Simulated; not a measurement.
CuCl (zinc blende, space group No. 216) at seven volumes, the unnamed program at the LDA level (PAW), scaled uniformly. One row is withheld.

```json
[
 {"V (Å³/atom)": "16.066", "P (GPa)": "8.89", "gap on the k-mesh (eV)": "0.87"},
 {"V (Å³/atom)": "16.596", "P (GPa)": "5.38", "gap on the k-mesh (eV)": "0.78"},
 {"V (Å³/atom)": "17.125", "P (GPa)": "2.44", "gap on the k-mesh (eV)": "0.70"},
 {"V (Å³/atom)": "17.655", "P (GPa)": "0.00", "gap on the k-mesh (eV)": "0.63"},
 {"V (Å³/atom)": "18.184", "P (GPa)": "-2.04", "gap on the k-mesh (eV)": "0.56"},
 {"V (Å³/atom)": "18.714", "P (GPa)": "-3.74", "gap on the k-mesh (eV)": "0.50"},
 {"V (Å³/atom)": "19.244", "P (GPa)": "?", "gap on the k-mesh (eV)": "?"}
]
```

**Question.** Fit the shown pressures and predict the withheld one.

**Answer.** P = (3/2)B₀(x^(7/2) − x^(5/2))[1 + (3/4)(B′ − 4)(x − 1)] with x = (V₀/V)^(2/3). Least squares on the six rows gives V₀ = 17.655 Å³/atom, B₀ = 74.3 GPa, B′ = 5.03. At V = 19.244, x = 0.9442 and P = -5.16 GPa. The run itself gave -5.15 GPa.

**Question.** Do the same for the gap.

**Answer.** A parabola in y = ln(V/V₀) gives E_g = 0.63 + (-2.3)y + (2)y² eV; at y = 0.0862 that is 0.45 eV. The run gave 0.45 eV.

Space group F-43m (zinc blende). The cell was relaxed with LDA under the symmetry of its start; phonons on a q-mesh show no instability. No spin polarisation was allowed.

Potentials: the later of the program's two PAW sets.
